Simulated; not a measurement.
Bi:
```xyz
2
Lattice="2.2467 1.2971 3.8333 -2.2467 1.2971 3.8333 0.0000 -2.5943 3.8333" Properties=species:S:1:pos:R:3 pbc="T T T"
Bi     0.0000     0.0000     2.7275
Bi     0.0000     0.0000     8.7725
```

Relaxed with LDA. Special points in fractions of this cell's reciprocal vectors: Γ (0.000, 0.000, 0.000); T (0.500, 0.500, 0.500); H2 (0.757, 0.243, 0.500); H0 (0.500, -0.243, 0.243); L (0.500, 0.000, 0.000); S0 (0.372, -0.372, 0.000); S2 (0.628, 0.000, 0.372); F (0.500, 0.000, 0.500).

Question: List the band energies nearest the Fermi level at these points for the unnamed program at the LDA level (PAW).

Answer: In eV from the Fermi level; about four levels below and three above (degenerate sets whole), none deeper than 8.9 eV; points with the same levels are listed once.

| k | below | above |
|---|---|---|
| Γ | -7.41 -1.54 -1.31 -1.31 | 2.79 3.09 3.09 |
| T | -0.85 -0.55 -0.55 | 0.47 0.47 0.56 |
| H2 | -4.32 -4.27 -0.28 | 0.65 5.18 5.19 |
| L | -1.14 -1.03 -0.29 -0.25 | 0.36 0.75 7.82 |
| S0 | -4.65 -2.63 -2.60 | 3.17 3.24 4.65 |
| F | -5.01 -3.22 -3.10 | 2.45 5.15 5.47 |

Space group R-3m (A7 (α-As type)). Symmetry was held in the LDA relaxation; of distortions, only those at the zone centre were tested. The Fermi level of a semimetal is unsure by some 0.05 eV on such meshes. Scalar-relativistic: spin–orbit coupling is off unless named, which matters more the heavier the elements.

Potentials: the earlier of the program's two PAW sets. The files were generated under PBE; for other functionals the program regenerates the frozen cores, and for LDA and PBEsol the local potential too.
